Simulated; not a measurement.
Notes on VSb

```
CELL_PARAMETERS angstrom
0.00413 3.56272 -0.01363
3.54079 0.00413 -0.00338
1.77818 1.80649 -6.06972
ATOMIC_POSITIONS crystal
Sb 0.38635 0.55154 0.12868
Sb 0.10893 0.67029 0.68031
V 0.01503 0.05772 0.03205
V 0.69690 0.38524 0.48001
```

Level: PBE, spin-orbit coupling; 420 eV; 5×5×3 (shifted by 0.5, 0, 0.5 steps) mesh; fermi-dirac occupations (width 0.1 eV); the program, fixed geometry.

Magnetic state (reached from a saved solution, and it need not be the lowest): V3 along (0.25, -0.88, -0.40), V4 along (-0.25, 0.88, 0.40).

**Moments.** V3 0.97, V4 1.01 μB of spin moment in Bader basins; net size 0.02 μB a cell.
**Charges.** Bader charges in e: V +0.68 to +0.75, Sb -0.71. In the mean V gives up most and Sb takes most.
**Stress.** The pressure is 11.1 GPa (compression positive), so with the atoms held at these fractions the cell would first expand; the forces are large, so a full relaxation may end otherwise. The principal stresses 1.2, 8.1, 24.1 GPa differ, so its shape would change too.
**Formation energy.** 0.49 eV an atom against the elements' usual phases (free molecules for gases, crystals otherwise, with no correction for O₂ or N₂), so at this geometry it isn't bound against them. Relaxing would lower it.
**At the Fermi level.** It is a metal, with about 2.9 states/eV a cell as the mean within 0.25 eV of the Fermi level, mostly V d (87 %).

Origin: a cell with some sites substituted, so it need not be a known compound. Caveats: the k mesh is coarse if the cell is a metal; atoms or cell far from equilibrium; the SCF threshold is loose for a stress.

Run time: the run behind this (4 atoms in its input) took 3.3 min on 2 threads (processor not recorded). The program was a development build.
